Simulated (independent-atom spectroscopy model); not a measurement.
# NaErCl₄: electron backscattering and penetration

Material: NaErCl₄, density 3.425 g/cm³ (from a DFT-relaxed cell). Monte Carlo simulation with 6000 electron tracks, free-atom Dirac elastic cross sections and the Joy-Luo stopping power; no straggling, secondaries or channelling.

Beam tilt 0° from the normal.

| beam (keV) | backscatter coefficient | mean exit energy / beam energy | depth holding 99 % of tracks (nm) | median deposition depth (nm) | radius holding 90 % of exits (nm) |
| --- | --- | --- | --- | --- | --- |
| 2 | 0.31 | 0.69 | 79 | 24 | 38 |
| 3 | 0.30 | 0.70 | 140 | 44 | 69 |
| 7 | 0.32 | 0.71 | 510 | 160 | 260 |

Run: 0.43 s of CPU time on 1 thread of Intel(R) Xeon(R) Processor @ 2.60GHz (shared host), peak memory 0.87 GiB.
